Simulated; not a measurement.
## Hf3N4 and its competing phases

Level of theory: DFT PBE, scalar-relativistic, plane waves, PAW. Settings: cutoff 420 eV, Γ-centred meshes spaced at most about 0.3 Å⁻¹, and about 0.25 Å⁻¹ or finer for metals (2π included), Gaussian smearing. No spin polarisation.

Energies over the elements count from the elements' standard structures at the same level (N₂ as a molecule), with no fitted energy shifts.

Temperature and zero-point effects are left out. Spin–orbit coupling, which can matter for Hf, is left out.

The competitors are the elements and 5 reference phases of this chemical system (from databases or known types: Hf2N, Hf3N2, Hf3N4, Hf4N3, HfN), relaxed at the same level; other known phases may be missing.

The candidate was reached from: W3N4 type (Pm-3m).

```
Hf N
1.0
     4.45579    0.00000    0.00000
     0.00000    4.45579    0.00000
     0.00000    0.00000    4.45579
Hf N
3 4
Direct
  0.50000 0.50000 0.00000
  0.00000 0.50000 0.50000
  0.50000 0.00000 0.50000
  0.50000 0.50000 0.50000
  0.50000 0.00000 0.00000
  0.00000 0.50000 0.00000
  0.00000 0.00000 0.50000
```

**Question.** Is it stable, and against what?

**Answer.** Not the lowest form: another structure of the same formula lies lower. Its formation energy is -1.282 eV/atom. The lowest competing phase at this composition is this:

| phase | space group | source | share of atoms | ΔE_f (eV/atom) |
| --- | --- | --- | --- | --- |
| Hf3N4 | Pnma (No. 62) | Materials Project | 1.0000 | -1.581 |

The candidate lies 0.30 eV/atom above this phase. The candidate matches no cell in the subsets of the Crystallography Open Database and the Materials Project at hand. A phase this far over the hull is unlikely to be made. The Crystallography Open Database lists this formula in another space group (No. 220).
